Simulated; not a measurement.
InP:
```cif
data_In2P2
_chemical_formula_sum 'In2 P2'
_space_group_name_H-M_alt 'P 1'
_space_group_IT_number 1
_cell_length_a 4.20660
_cell_length_b 4.20660
_cell_length_c 6.90240
_cell_angle_alpha 90.000
_cell_angle_beta 90.000
_cell_angle_gamma 120.000
loop_
_space_group_symop_operation_xyz
  'x, y, z'
loop_
_atom_site_label
_atom_site_type_symbol
_atom_site_fract_x
_atom_site_fract_y
_atom_site_fract_z
_atom_site_occupancy
In1 In 0.66667 0.33333 0.50014 1
In2 In 0.33333 0.66667 0.00014 1
P1 P 0.66667 0.33333 0.87486 1
P2 P 0.33333 0.66667 0.37486 1
```

Relaxed with DFT-PBE with PAW potentials. Indices refer to the conventional cell of P6_3mc, a = b = 4.2066 Å, c = 6.9024 Å, α = β = 90.00°, γ = 120.00°.

Problem. Simulate the powder diffraction pattern (Cu Kα, λ = 1.54184 Å; lines above 1 %) up to 2θ = 90°.

Solution. Simulated powder pattern, Cu Kα, λ = 1.54184 Å (kinematic, ideal powder, no thermal factors, no anomalous dispersion; the 30 strongest lines at most, above 1 %, up to 2θ = 90°):

```
2θ (°)  d (Å)  I/Imax (%)         hkl
------  -----  ----------  ----------
24.43   3.643          54  (1 0 -1 0)
25.81   3.451          41      (0002)
27.69   3.222         100  (1 0 -1 1)
35.84   2.505          26  (1 0 -1 2)
43.00   2.103          46  (1 1 -2 0)
46.69   1.945          49  (1 0 -1 3)
50.08   1.822         7.2  (2 0 -2 0)
50.84   1.796          37  (1 1 -2 2)
51.92   1.761          17  (2 0 -2 1)
53.07   1.726         2.9      (0004)
57.18   1.611         6.5  (2 0 -2 2)
59.25   1.559         3.0  (1 0 -1 4)
65.34   1.428          17  (2 0 -2 3)
68.10   1.377         5.6  (2 1 -3 0)
69.63   1.350          14  (2 1 -3 1)
70.60   1.334         7.0  (1 1 -2 4)
73.34   1.291          12  (1 0 -1 5)
74.14   1.279         5.8  (2 1 -3 2)
75.96   1.253         1.4  (2 0 -2 4)
78.82   1.214         7.3  (3 0 -3 0)
81.46   1.182          18  (2 1 -3 3)
84.15   1.150         1.4      (0006)
84.60   1.145         8.3  (3 0 -3 2)
88.97   1.100         7.6  (2 0 -2 5)
89.30   1.097         1.9  (1 0 -1 6)
```

The workflow started from a Materials Project entry (that database holds measured and hypothetical structures alike); the Crystallography Open Database copy checked does not list it. It is not the phase usual at ambient conditions (space group No. 216). Symmetry was held in the PBE relaxation; its stability against distortions is not shown here.

Potentials: the later of the program's two PAW sets.
